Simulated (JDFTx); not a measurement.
An input for JDFTx (a modified build) (Ti(1 0 -1 0), CANDLE, water, 0.5 M NaF; bohr, hartree) and the course of its log:

```
lattice \
  5.3408195625 0.0000000000 0.0000000000 \
  0.0000000000 8.6310780508 0.0000000000 \
  0.0000000000 0.0000000000 40.2511664545
coords-type Lattice
ion Ti 0.5000000000 0.9166666670 -0.1192626524 0
ion Ti 0.5000000000 0.4166666670 -0.0619007560 0
ion Ti 0.0000000000 0.9166666670 0.0000000000 0
ion Ti 0.5000000000 0.4166666670 0.0619007560 0
ion Ti 0.5000000000 0.9166666670 0.1192626524 0
ion-species pseudo/ti_pbe_v1.4.upf
elec-cutoff 20 100
elec-ex-corr gga-PBE
coulomb-interaction Slab 001
coulomb-truncation-embed 0 0 0
kpoint-folding 8 6 1
elec-smearing Fermi 0.01
elec-n-bands 42
target-mu -0.084156
electronic-scf nIterations 100 energyDiffThreshold 1e-07
fluid LinearPCM
pcm-variant CANDLE
fluid-solvent H2O
fluid-cation Na+ 0.5
fluid-anion F- 0.5
fluid-minimize nIterations 400 knormThreshold 1e-11
wavefunction read f0.wfns
elec-initial-eigenvals f0.eigenvals
elec-initial-fillings read f0.fillings
fluid-initial-state f0.fluidState
dump-name f0_u0.$VAR
dump End State Ecomponents EigStats BandEigs Forces ElecDensity IonicPositions Fillings Kpoints Dtot FluidDebug BoundCharge FluidDensity
```

```
[one cycle in 5 is shown, and the last three; fluid-solver lines are left out]
	FillingsUpdate:  mu: -0.084156000  nElectrons: 66.748582
SCF: Cycle:  0   G: -280.754693339036919   dG: +5.670e+00   |Residual|: 4.649e-01   |deigs|: 2.639e-05
	FillingsUpdate:  mu: -0.084156000  nElectrons: 62.698940
SCF: Cycle:  5   G: -285.134957594687080   dG: -1.836e-01   |Residual|: 1.939e-01   |deigs|: 3.726e-03
	FillingsUpdate:  mu: -0.084156000  nElectrons: 81.538962
SCF: Cycle: 10   G: -214.180709071275970   dG: -6.130e-01   |Residual|: 1.564e+00   |deigs|: 1.649e-03
	FillingsUpdate:  mu: -0.084156000  nElectrons: 75.194998
SCF: Cycle: 15   G: -249.151229010480932   dG: +4.050e-01   |Residual|: 1.322e+00   |deigs|: 1.245e-03
	FillingsUpdate:  mu: -0.084156000  nElectrons: 68.692670
SCF: Cycle: 20   G: -275.951510488759766   dG: -6.536e+00   |Residual|: 6.285e-01   |deigs|: 9.717e-03
	FillingsUpdate:  mu: -0.084156000  nElectrons: 75.688383
SCF: Cycle: 25   G: -251.113680171454718   dG: +3.085e+01   |Residual|: 1.161e+00   |deigs|: 4.018e-02
	FillingsUpdate:  mu: -0.084156000  nElectrons: 73.858984
SCF: Cycle: 30   G: -258.357258571583145   dG: -3.138e+00   |Residual|: 1.022e+00   |deigs|: 3.388e-03
	FillingsUpdate:  mu: -0.084156000  nElectrons: 71.550220
SCF: Cycle: 35   G: -264.728410620013392   dG: +4.692e+00   |Residual|: 8.862e-01   |deigs|: 7.164e-03
	FillingsUpdate:  mu: -0.084156000  nElectrons: 71.216612
SCF: Cycle: 40   G: -266.349511572958932   dG: +1.819e+01   |Residual|: 8.855e-01   |deigs|: 3.267e-02
	FillingsUpdate:  mu: -0.084156000  nElectrons: 78.464775
SCF: Cycle: 45   G: -230.677630272869919   dG: +9.165e+00   |Residual|: 1.440e+00   |deigs|: 1.409e-02
	FillingsUpdate:  mu: -0.084156000  nElectrons: 58.849774
SCF: Cycle: 50   G: -286.127106694442091   dG: -1.754e+00   |Residual|: 1.386e-01   |deigs|: 9.158e-03
	FillingsUpdate:  mu: -0.084156000  nElectrons: 62.447429
SCF: Cycle: 55   G: -285.695478770065108   dG: -3.636e+00   |Residual|: 1.827e-01   |deigs|: 1.314e-02
	FillingsUpdate:  mu: -0.084156000  nElectrons: 66.388583
SCF: Cycle: 60   G: -280.927138832736887   dG: +1.440e+00   |Residual|: 4.533e-01   |deigs|: 3.690e-03
	FillingsUpdate:  mu: -0.084156000  nElectrons: 61.586531
SCF: Cycle: 65   G: -286.121711533477992   dG: -3.431e-01   |Residual|: 1.224e-01   |deigs|: 2.571e-03
	FillingsUpdate:  mu: -0.084156000  nElectrons: 59.986165
SCF: Cycle: 70   G: -286.420165254176823   dG: -1.934e-03   |Residual|: 3.208e-02   |deigs|: 1.079e-03
	FillingsUpdate:  mu: -0.084156000  nElectrons: 60.653863
SCF: Cycle: 75   G: -286.384931795062130   dG: +1.508e-02   |Residual|: 5.376e-02   |deigs|: 4.819e-04
	FillingsUpdate:  mu: -0.084156000  nElectrons: 60.846255
SCF: Cycle: 80   G: -286.350899849361383   dG: -3.063e-02   |Residual|: 6.682e-02   |deigs|: 5.851e-04
	FillingsUpdate:  mu: -0.084156000  nElectrons: 61.579596
SCF: Cycle: 85   G: -286.104559770291814   dG: -4.074e-03   |Residual|: 1.171e-01   |deigs|: 1.791e-04
	FillingsUpdate:  mu: -0.084156000  nElectrons: 72.007099
SCF: Cycle: 90   G: -265.431145297821217   dG: +2.679e+00   |Residual|: 7.982e-01   |deigs|: 3.550e-03
	FillingsUpdate:  mu: -0.084156000  nElectrons: 66.376961
SCF: Cycle: 95   G: -281.330064540741262   dG: -1.866e+01   |Residual|: 4.324e-01   |deigs|: 2.759e-02
	FillingsUpdate:  mu: -0.084156000  nElectrons: 61.803663
SCF: Cycle: 97   G: -285.997534157959990   dG: +3.473e-01   |Residual|: 1.511e-01   |deigs|: 4.235e-03
	FillingsUpdate:  mu: -0.084156000  nElectrons: 62.180546
SCF: Cycle: 98   G: -285.759420126099997   dG: +2.381e-01   |Residual|: 1.740e-01   |deigs|: 1.828e-03
	FillingsUpdate:  mu: -0.084156000  nElectrons: 60.828224
SCF: Cycle: 99   G: -286.284477104679638   dG: -5.251e-01   |Residual|: 8.310e-02   |deigs|: 5.163e-03
SCF: None of the convergence criteria satisfied after 100 iterations.
IonicMinimize: Iter:   0  G: -286.284477104679638  |grad|_K:  0.000e+00
IonicMinimize: Converged (|grad|_K<1.000000e-04).
```

This run gave no converged result. The electronic loop ended without meeting its threshold, so the last energy, electron count and forces aren't results.
